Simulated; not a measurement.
hypothetical SnSe2 (rutile)

```yaml
crystal:
  lattice:
    - [6.41505, 0.00000, 0.00000]
    - [0.00000, 6.41505, 0.00000]
    - [0.00000, 0.00000, 3.99454]
  atoms:
    - { symbol: Sn, position: [0.00000, 0.00000, 0.00000] }
    - { symbol: Sn, position: [0.50000, 0.50000, 0.50000] }
    - { symbol: Se, position: [0.30527, 0.30527, 0.00000] }
    - { symbol: Se, position: [0.80527, 0.19473, 0.50000] }
    - { symbol: Se, position: [0.19473, 0.80527, 0.50000] }
    - { symbol: Se, position: [0.69473, 0.69473, 0.00000] }
```

In each cell atom 4 (Se, nearest neighbour Sn at 2.666 Å; its periodic images, 4.0 Å or more away, move with it) moves by s·(1.000, 0.000, 0.000) (along Cartesian x), the rest being held.

These are PBEsol (plane waves to 420 eV, PAW, scalar-relativistic) values and carry that method's errors. k mesh 6×6×9 (Γ-centred), Fermi-Dirac smearing 0.05 eV. E stands for the smeared free energy. With partly filled bands, energies and forces of such displacements shift with the k mesh and the smearing. At this level the bands of SnSe2 touch or barely overlap. SnSe2 was placed on the rutile prototype; in this space group it isn't among the measured cells at hand, so it is a hypothetical phase, unless it forms under other conditions; the measured ambient cells at hand have space group No. 164. SnSe2 was relaxed with its symmetry unable to fall. ΔE is measured from the undisplaced structure. The last digit holds for this mesh only.

```csv
s (Å),ΔE (meV/cell)
-0.800,1194.4
-0.640,743.9
-0.480,413.6
-0.320,withheld
-0.160,48.5
0.000,0.0
0.160,50.2
0.320,202.0
0.480,444.1
0.640,753.0
0.800,1101.0
```

Q: Fit a polynomial form (powers 2, 3, 4) to the given rows and predict ΔE at s = -0.320.

A: Least squares on the 10 given rows: ΔE = (1906)·s² + (-60.78)·s³ + (-178.9)·s⁴, in meV/cell with s in Å; root-mean-square residual 15.56 meV/cell. At -0.320 the fit gives 195.3 meV/cell; the calculation gives 186.6 meV/cell, so the interpolation is off by 8.7 (+4.7 %). The quadratic term alone would give 195.2 meV/cell.

(For displaced atoms, the force is minus the slope of the energy, and its curvature is a force constant, which sets phonon frequencies.)
